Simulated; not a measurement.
Ba₂H₃I:
```
Ba2H3I
1.0
    4.51146     0.00000     0.00000
   -2.25573     3.90704     0.00000
    0.00000     0.00000     8.09544
Ba H I
2 3 1
Direct
  0.66667   0.33333   0.68401
  0.33333   0.66667   0.31599
  0.66667   0.33333   0.35675
  0.33333   0.66667   0.64325
  0.00000   0.00000   0.50000
  0.00000   0.00000   0.00000
```

Relaxed with r²SCAN.

Question: Give charges and volumes of the independent atoms from Bader basins, r²SCAN in a plane-wave PAW code.

Answer: 

```json
[
 {"atom": "Ba1", "Bader charge (e)": "+1.45", "Bader volume (Å³)": "27.2"},
 {"atom": "H3", "Bader charge (e)": "-0.71", "Bader volume (Å³)": "12.3"},
 {"atom": "H5", "Bader charge (e)": "-0.70", "Bader volume (Å³)": "13.9"},
 {"atom": "I6", "Bader charge (e)": "-0.77", "Bader volume (Å³)": "49.8"}
]
```

Space group P-3m1. The workflow started from a Materials Project entry (that database holds measured and hypothetical structures alike); the Crystallography Open Database copy checked does not list it. Whether it is the stable phase at ambient conditions was not checked. The r²SCAN relaxation kept the symmetry of its start; whether a distortion lowers the energy is not shown. Spin–orbit coupling is left out wherever it is not named.

Potentials: the later of the program's two PAW sets.
